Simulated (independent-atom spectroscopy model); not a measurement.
X-ray reflectivity of In₂O₃ / Al₂O₃

Calculated: specular X-ray reflectivity by Parratt recursion with Névot-Croce roughness and Henke factors; no beam divergence or background; θ is the grazing angle of incidence, not 2θ. Photon energy 17479.3 eV; layers from the top.

```csv
layer,density (g/cm³),thickness (nm),roughness of its top (nm)
In₂O₃,6.3,3.38,0.6
Al₂O₃,3.95,substrate,0.47
```

(θ (°), log₁₀ R): (0.100, -0.01), (0.150, -0.73), (0.200, -1.34), (0.250, -1.74), (0.300, -2.09), (0.350, -2.42), (0.400, -2.77), (0.450, -3.14), (0.500, -3.54), (0.550, -3.98), (0.600, -4.41), (0.650, -4.67), (0.700, -4.72), (0.750, -4.74), (0.800, -4.80), (0.850, -4.91), (0.900, -5.08), (0.950, -5.30), (1.000, -5.58), (1.050, -5.93), (1.100, -6.38), (1.150, -6.99), (1.200, -7.96), (1.250, -8.01), (1.300, -7.57), (1.350, -7.44), (1.400, -7.46), (1.450, -7.57), (1.500, -7.75), (1.550, -8.00), (1.600, -8.30), (1.650, -8.67)

The reflectivity stays below one half from 0.15° on. Away from its ends the grid shows 1 minimum deeper than 0.02 in log₁₀ R, and log₁₀ R is -8.7 at 1.65°.
